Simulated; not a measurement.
Starting cell, CaO (rock salt):

```
CaO
1.0
    0.00000     4.70779     4.70779
    2.35390     0.00000     2.35390
    2.35390     2.35390     0.00000
Ca O
2 2
Direct
  0.00000   0.00000   0.00000
  0.50000   0.00000   0.00000
  0.25000   0.50000   0.50000
  0.75000   0.50000   0.50000
```

The atoms are displaced by Q × the pattern below (from a DFPT mode at L = (0.5, 0.0, 0.0), largest move 1; Q in Å), at fixed cell. It is one choice among 2 degenerate patterns. (q is in reciprocal vectors of the primitive cell; the cell shown is doubled to hold the pattern.)

```tsv
atom	x	y	z
O3	0.285	-0.520	0.805
O4	-0.285	0.520	-0.805
```

Atoms not listed stay in place.

All values below come from LDA (plane waves to 420 eV, PAW, scalar-relativistic). k mesh 6×12×12 (Γ-centred), Fermi-Dirac smearing 0.05 eV. CaO was relaxed with its symmetry unable to fall. The relaxation of CaO began in Cmce and ended in this group.

```csv
Q (Å),−dE/dQ from forces (eV/Å)
-0.100,1.245
-0.083,1.035
-0.067,0.826
-0.050,0.619
-0.033,0.412
-0.017,0.206
0.000,0.000
0.017,-0.206
0.033,-0.412
0.050,-0.619
0.067,-0.826
0.083,-1.035
0.100,-1.245
```

Task: What harmonic wavenumber does the curvature at Q = 0 give?

Result: 324 cm⁻¹. E″ = 12.36 eV/Å², M = Σ mᵢ|uᵢ|² = 32.0 u, ν̃ = 521.5·√(|E″|/M).

(A displaced cell: forces are minus the slopes of the energy, force constants its curvatures, and phonons follow from these.)
